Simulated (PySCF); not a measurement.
A molecule has these computed properties:

- orbital gap (CAM-B3LYP/def2-TZVPD, PySCF; gas phase, geometry B3LYP-D3(BJ)/def2-TZVPD): 4.24 eV
- mean static polarisability (PBE/def2-TZVPD, PySCF; gas phase, geometry B3LYP-D3(BJ)/def2-TZVPD): 67.0 bohr³
- dipole moment (HF/def2-TZVPD, PySCF; gas phase, geometry B3LYP-D3(BJ)/def2-TZVPD): 7.77 D
- mean static polarisability (CAM-B3LYP/def2-TZVPD, PySCF; gas phase, geometry B3LYP-D3(BJ)/def2-TZVPD): 68.0 bohr³
- highest occupied level (CAM-B3LYP/def2-TZVPD, PySCF; gas phase, geometry B3LYP-D3(BJ)/def2-TZVPD): -7.59 eV
- orbital gap (HF/def2-TZVPD, PySCF; gas phase, geometry B3LYP-D3(BJ)/def2-TZVPD): 7.03 eV
- dipole moment (PBE/def2-TZVPD, PySCF; gas phase, geometry B3LYP-D3(BJ)/def2-TZVPD): 5.54 D
- orbital gap (PBE/def2-TZVPD, PySCF; gas phase, geometry B3LYP-D3(BJ)/def2-TZVPD): 0.32 eV
- mean static polarisability (HF/def2-TZVPD, PySCF; gas phase, geometry B3LYP-D3(BJ)/def2-TZVPD): 75.9 bohr³

### Question
Identify it.
A. CdI (SMILES [Cd][I], multiplicity 2)
B. H3InS (SMILES [SH][InH2])
C. CdCl (SMILES [Cl][Cd], multiplicity 2)
D. CdS (SMILES [S]=[Cd])

### Answer
D, CdS (SMILES [S]=[Cd]). The others differ: CdI (SMILES [Cd][I], multiplicity 2) has dipole moment 2.86 D (PBE/def2-TZVPD, PySCF; gas phase, geometry B3LYP-D3(BJ)/def2-TZVP) and mean static polarisability 84.0 bohr³ (PBE/def2-TZVPD, PySCF; gas phase, geometry B3LYP-D3(BJ)/def2-TZVP); CdCl (SMILES [Cl][Cd], multiplicity 2) has dipole moment 3.27 D (PBE/def2-TZVPD, PySCF; gas phase, geometry r2SCAN-D4/def2-TZVPD) and mean static polarisability 54.4 bohr³ (CAM-B3LYP/def2-TZVPD, PySCF; gas phase, geometry r2SCAN-D4/def2-TZVPD); H3InS (SMILES [SH][InH2]) has orbital gap 3.82 eV (PBE/def2-TZVPD, PySCF; gas phase, geometry B3LYP-D3(BJ)/def2-TZVP) and orbital gap 10.64 eV (HF/def2-TZVPD, PySCF; gas phase, geometry B3LYP-D3(BJ)/def2-TZVP).
